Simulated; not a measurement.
Level of theory: DFT PBE, scalar-relativistic, plane waves, PAW.

Settings: cutoff 420 eV, Γ-centred mesh 10×10×4 on the computed 4-atom cell, Gaussian smearing of 0.10 eV; no spin polarisation.

```yaml
crystal:
  lattice:
    - [4.23702, -0.00944, 0.04070]
    - [-2.12669, 3.68054, -0.03283]
    - [0.11110, -0.03933, 11.61462]
  atoms:
    - { symbol: Sr, position: [0.68105, 0.37221, 0.16543] }
    - { symbol: Sr, position: [0.32307, 0.64579, 0.83168] }
    - { symbol: Mg, position: [0.29851, 0.61244, 0.40863] }
    - { symbol: Mg, position: [0.69737, 0.36956, 0.59426] }
```

Question: Is this geometry at equilibrium? Which atom feels the largest force?

Answer: It isn't. Atom 4 (Mg) feels (-0.10, -0.18, -0.06) eV/Å, 0.212 eV/Å in size.

Question: Give all forces and the stress.

Answer:
| atom | Fx | Fy | Fz |
| --- | --- | --- | --- |
| Sr1 | 0.014 | -0.106 | -0.056 |
| Sr2 | 0.010 | 0.092 | 0.091 |
| Mg3 | 0.074 | 0.191 | 0.030 |
| Mg4 | -0.098 | -0.177 | -0.065 |
Stress (GPa, compression positive):
```
-0.82  0.12 -0.26
 0.12 -1.88  0.16
-0.26  0.16 -1.37
```

Time and hardware: the PBE single point behind this (4 atoms in its input) took 32 s on one thread (processor not recorded). Launch command: `dft run input.yaml --threads 1 --pin off --max-ram 1331MiB --backend cpu --events-out ev --progress --plain --runs-dir out`. The program was a development build.
